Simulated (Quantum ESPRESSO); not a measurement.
**Quadrupole interaction in K2NaCl3 (changed cell)**

```yaml
crystal:
  lattice:
    - [4.31671, 0.00000, 0.00000]
    - [-2.15835, 3.73838, 0.00000]
    - [0.00000, 0.00000, 10.35926]
  atoms:
    - { symbol: K, position: [0.33333, 0.66667, 0.67851] }
    - { symbol: K, position: [0.66667, 0.33333, 0.32149] }
    - { symbol: Na, position: [0.00000, 0.00000, 0.00000] }
    - { symbol: Cl, position: [0.33333, 0.66667, 0.14294] }
    - { symbol: Cl, position: [0.66667, 0.33333, 0.85706] }
    - { symbol: Cl, position: [0.00000, 0.00000, 0.50000] }
```
The cell was made here from a computed Materials Project entry: strained by -2 % along the unique axis and by +1 % across it, atoms relaxed (PBE without dispersion, pw.x of a modified build of Quantum ESPRESSO, symmetry kept). The parent is K2NaCl3 in P-3m1; whether this form has been observed was not checked. Stability against distortions was not tested.

Convention: |Vzz| is the largest principal value, η_Q = (Vxx − Vyy)/Vzz, |C_Q| = |eQVzz/h|. Cores are frozen. Against all-electron runs on small test molecules, this scheme's |Vzz| missed by +10 % on K, −3 to −9 % on Cl. Na had no test against all-electron runs.

Quadrupole moments taken as inputs (sizes, barn, from the tables of PySCF and pymatgen): ³⁹K 0.0585, ²³Na 0.104, ³⁵Cl 0.0817.

Question: What do the calculations give at each independent site (field gradients by a PBE PAW density (pw.x of Quantum ESPRESSO, JTH datasets) with the all-electron reconstruction of Petrilli and co-workers, 30 Ha, k-mesh 6×6×2 through Γ)?

Answer: 
| site | site symmetry | Vzz (a.u.) | η_Q | ∣C_Q∣ (MHz) |
|---|---|---|---|---|
| K (atoms 1, 2) | 3m | -0.041 | 0.00 | 0.57 (³⁹K) |
| Na (atom 3) | -3m | 0.045 | 0.00 | 1.10 (²³Na) |
| Cl1 (atoms 4, 5) | 3m | -0.099 | 0.00 | 1.90 (³⁵Cl) |
| Cl2 (atom 6) | -3m | 0.051 | 0.00 | 0.99 (³⁵Cl) |
